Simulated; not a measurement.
Monolayer V$_{2}$NTe$_{2}$ (M2XT2 MXene (fcc sites)-type, P-3m1 in the vacuum cell, 5 atoms) is relaxed with plane-wave PAW r²SCAN+D4. What in-plane lattice and thickness result?

a = 3.251 Å; 5.79 Å between the outermost nuclei.

Electronic character: metallic. Work function: 4.19 eV. Gap with spin–orbit coupling: none. Bader charges: Te -0.44, V +1.29, N -1.69 e.

The layer was typed in or built on a layer type; whether it exists free-standing was not checked. Symmetry was held in the r²SCAN+D4 relaxation; whether a distortion lowers the energy is not shown. The workflow began spin-polarised and lost its moments. Spin–orbit coupling is left out wherever it is not named.

Potentials: the later of the program's two PAW sets.
